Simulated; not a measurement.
AgBr:
```cif
data_Ag4Br4
_chemical_formula_sum 'Ag4 Br4'
_space_group_name_H-M_alt 'Fm-3m'
_space_group_IT_number 225
_space_group_name_Hall '-F 4 2 3'
_cell_length_a 5.78480
_cell_length_b 5.78480
_cell_length_c 5.78480
_cell_angle_alpha 90.000
_cell_angle_beta 90.000
_cell_angle_gamma 90.000
loop_
_atom_site_label
_atom_site_type_symbol
_atom_site_symmetry_multiplicity
_atom_site_Wyckoff_symbol
_atom_site_fract_x
_atom_site_fract_y
_atom_site_fract_z
_atom_site_occupancy
Ag1 Ag 4 b 0.50000 0.50000 0.50000 1
Br1 Br 4 a 0.00000 0.00000 0.00000 1
```
(The calculation used a cell of 2 atoms; values per cell refer to that cell.)

Relaxed with r²SCAN. Plane-wave PAW r²SCAN gives a gap of 1.29 eV.

### Question
What gap does HSE06 give on the same cell (PAW)?

### Answer
2.03 eV, 0.74 eV more. The hybrid was solved on a coarser mesh and at special points; its gap is the smallest among all of these.

```json
[
 {"k": "Γ", "v1 r²SCAN": "-1.91", "c1 r²SCAN": "1.29", "v1 HSE06": "-1.75", "c1 HSE06": "2.03"},
 {"k": "X", "v1 r²SCAN": "-2.21", "c1 r²SCAN": "2.24", "v1 HSE06": "[?]", "c1 HSE06": "[?]"},
 {"k": "L", "v1 r²SCAN": "0.00", "c1 r²SCAN": "4.34", "v1 HSE06": "[?]", "c1 HSE06": "[?]"},
 {"k": "W", "v1 r²SCAN": "-1.40", "c1 r²SCAN": "4.29", "v1 HSE06": "[?]", "c1 HSE06": "[?]"},
 {"k": "K", "v1 r²SCAN": "-1.15", "c1 r²SCAN": "3.56", "v1 HSE06": "[?]", "c1 HSE06": "[?]"}
]
```

### Question
Top valence (v1) and lowest conduction level (c1) in eV from each method's valence maximum (which need not be a listed point): supply the withheld HSE06 values.

### Answer

- L, v1 HSE06: 0.00
- L, c1 HSE06: 5.04
- K, v1 HSE06: -1.26
- K, c1 HSE06: 4.43
- W, v1 HSE06: -1.56
- W, c1 HSE06: 5.22
- X, v1 HSE06: -2.69
- X, c1 HSE06: 3.08

Cost on shared cores: the r²SCAN run (SCF on a 8×8×8 mesh, then bands and DOS) very roughly 24 core-seconds, the HSE06 run (SCF on 6×6×6, then a few points) around 2.4 core-minutes (rough); the tasks are unlike.

The cell was relaxed with r²SCAN under the symmetry of its start; phonons on a q-mesh show no instability. The run is not spin-polarised. Spin–orbit coupling is left out wherever it is not named.

Potentials: the later of the program's two PAW sets.
